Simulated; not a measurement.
TiPbO₃ (P4mm), relaxed with PBE (plane waves, PAW): a = 3.8388 Å, b = 3.8388 Å, c = 4.7830 Å, α = 90.00°, β = 90.00°, γ = 90.00°.

| Quantity | Result |
|---|---|
| gap (eV) | 1.98 |
| ΔH_f (eV/atom) | -2.30 |

Problem. The same phase is relaxed and computed with r²SCAN in the same code. What are the cell and these values now?

Solution. a = b = 3.843 Å, c = 4.485 Å, α = β = γ = 90.00°.

gap (eV): 2.16
ΔH_f (eV/atom): -2.51

Relaxed far from the usual cell of the phase: TiPbO3, P4mm (Ti on 1b, Pb on 1a, O on 2c, O on 1b) with PBE; TiPbO3, P4mm (Ti on 1b, Pb on 1a, O on 2c, O on 1b) with r²SCAN. All cells were relaxed under the symmetry of their starts (and spin orders); stability against distortions was not tested throughout. Rows with no word on spin ran without spin polarisation. Scalar-relativistic: spin–orbit coupling is off unless named, which matters more the heavier the elements.

Potentials: the earlier of the program's two PAW sets. The files were generated under PBE; for other functionals the program regenerates the frozen cores, and for LDA and PBEsol the local potential too.

The program is a plane-wave DFT code.

Formation energies count from the lowest solids of the elements computed at the same level, not from gases.
